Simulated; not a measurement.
**PaSi₃ (AuCu3-type structure)**

Method: LDA, scalar-relativistic; collinear spin; PAW, 420 eV, 8×8×8 k-mesh, Gaussian smearing of 0.05 eV; PAW files: the program's generated set soft_2.

```
Pa Si
1.0
     4.05741    0.00000    0.00000
     0.00000    4.05741    0.00000
     0.00000    0.00000    4.05741
Pa Si
1 3
Direct
  0.00000 0.00000 0.00000
  0.00000 0.50000 0.50000
  0.50000 0.50000 0.00000
  0.50000 0.00000 0.50000
```

The structure was built from a prototype; whether the compound forms in it isn't claimed.

Magnetic state: non-magnetic, site spin moments none.

The cell is relaxed to zero pressure at this level.

The cell has space group Pm-3m (read at 0.01 Å). In it the stress is -0.01, -0.01, -0.01, 0.00, 0.00, 0.00 GPa and the largest force component 0.000 eV/Å. Each change below starts from this cell, without further relaxation. Stress is in GPa, positive in compression, in the order xx, yy, zz, yz, xz, xy; energies are counted from the cell above and are free energies with the smearing's entropy, which match forces and stress in a metal.

Task: One atom was moved along a Cartesian axis, and these forces appeared. Which atom, and about how far?
| atom | Fx (eV/Å) | Fy | Fz |
| --- | --- | --- | --- |
| Pa1 | 0.000 | 0.000 | 0.060 |
| Si2 | 0.000 | 0.000 | 0.088 |
| Si3 | 0.000 | 0.000 | -0.236 |
| Si4 | 0.000 | 0.000 | 0.088 |

Result: Atom 3 (Si) is moved by 0.12 Å along z; the energy changes by 14.1 meV per cell.

Task: A single strain component, atoms carried along, gave the stress 0.83, 2.51, 0.83, 0.00, 0.00, 0.00. Which component, and about how large?

Result: An engineering strain of -1 % in yy; the energy changes by 5.2 meV per cell.

For elements this heavy, spin–orbit coupling would shift levels and gaps; it isn't included here. The starting moments died out; a magnetic state reached from other starts isn't excluded.

Cost: 3 timed runs behind this (inputs of 4 atoms) needed 14 to 15 s of wall time each, on 4 threads (processor not recorded). The program was a development build.
